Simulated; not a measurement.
The relaxed structure here is a generated cell of NiO: the first start was made by a random draw of sites in a space group, and the end was not matched to a known phase here, so it may be hypothetical. Known forms of NiO include space group No. 225.

A relaxed structure of NiO. Space group P6/mmm (No. 191). Computed with PBEsol (plane waves to 420 eV, PAW, scalar-relativistic).

```cif
data_NiO
_chemical_formula_sum 'Ni1 O1'
_space_group_name_H-M_alt 'P6/mmm'
_space_group_IT_number 191
_space_group_name_Hall '-P 6 2'
_cell_length_a 2.78629
_cell_length_b 2.78629
_cell_length_c 3.33426
_cell_angle_alpha 90.000
_cell_angle_beta 90.000
_cell_angle_gamma 120.000
loop_
_atom_site_label
_atom_site_type_symbol
_atom_site_symmetry_multiplicity
_atom_site_Wyckoff_symbol
_atom_site_fract_x
_atom_site_fract_y
_atom_site_fract_z
_atom_site_occupancy
Ni1 Ni 1 b 0.00000 0.00000 0.50000 1
O1 O 1 a 0.00000 0.00000 0.00000 1
```

**Question.** Estimate the magnetic moment that PBEsol returns for this input.

**Answer.** Zero (the starting moments vanished).

No spin polarisation in the result: the starting moments vanished. A magnetic state may lie lower. Real NiO is an antiferromagnetic insulator. No Hubbard U is applied. A magnetic insulating state can be missed without it.

The run could not lose the symmetry of its start: the end is stationary, and may be a saddle point rather than a minimum.

All atoms sit on sites fixed by symmetry, so only the cell could relax.
